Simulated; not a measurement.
SnO:
```yaml
crystal:
  lattice:
    - [3.29219, 0.00000, 0.00000]
    - [0.00000, 5.67778, 0.00000]
    - [0.00000, 0.00000, 3.70639]
  atoms:
    - { symbol: Sn, position: [0.00000, 0.23592, 0.53471] }
    - { symbol: Sn, position: [0.50000, 0.76408, 0.03471] }
    - { symbol: O, position: [0.00000, 0.88207, 0.71529] }
    - { symbol: O, position: [0.50000, 0.11793, 0.21529] }
```

Cartesian axes are those of the cell as given.

### Question
Give the high-frequency dielectric tensor and the Born effective charge tensors of the independent atoms from DFPT, plane-wave PAW LDA.

### Answer

ε∞:
```
8.80  0.00  0.00
0.00  7.33  0.00
0.00  0.00  7.17
```
Z* of atom 1 (Sn), rows: field, columns: displacement, in e:
```
 3.08   0.00   0.00
 0.00   3.07   0.15
 0.00  -0.43   2.56
```
Z* of atom 3 (O), rows: field, columns: displacement, in e:
```
-3.08   0.00   0.00
 0.00  -3.07   0.78
 0.00   1.16  -2.56
```

Born charges measure polarisation by displacement and can exceed static charges by far.

Space group Pmn2_1. The workflow started from a Materials Project entry (that database holds measured and hypothetical structures alike); the Crystallography Open Database copy checked does not list it. It is not the phase usual at ambient conditions (space group No. 129). The cell was relaxed with LDA under the symmetry of its start; phonons on a q-mesh show no instability. A crystal of weakly bound layers computed without a dispersion correction: the cell and the soft elastic constants depend strongly on that. Spin–orbit coupling is left out wherever it is not named.

Potentials: the later of the program's two PAW sets.
